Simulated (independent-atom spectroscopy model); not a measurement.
MgBe₁₃: electron backscattering and penetration

Material: MgBe₁₃, density 1.825 g/cm³ (from a DFT-relaxed cell). Monte Carlo simulation with 6000 electron tracks, free-atom Dirac elastic cross sections and the Joy-Luo stopping power; no straggling, secondaries or channelling.

Beam tilt 45° from the normal.

| beam (keV) | backscatter coefficient | mean exit energy / beam energy | depth holding 99 % of tracks (nm) | median deposition depth (nm) | radius holding 90 % of exits (nm) |
| --- | --- | --- | --- | --- | --- |
| 5 | 0.12 | 0.57 | 400 | 140 | 320 |
| 7 | 0.12 | 0.57 | 710 | 260 | 560 |
| 10 | 0.11 | 0.57 | 1300 | 490 | 1100 |

Run: 0.65 s of CPU time on 1 thread of Intel(R) Xeon(R) Processor @ 2.60GHz (shared host), peak memory 0.87 GiB.
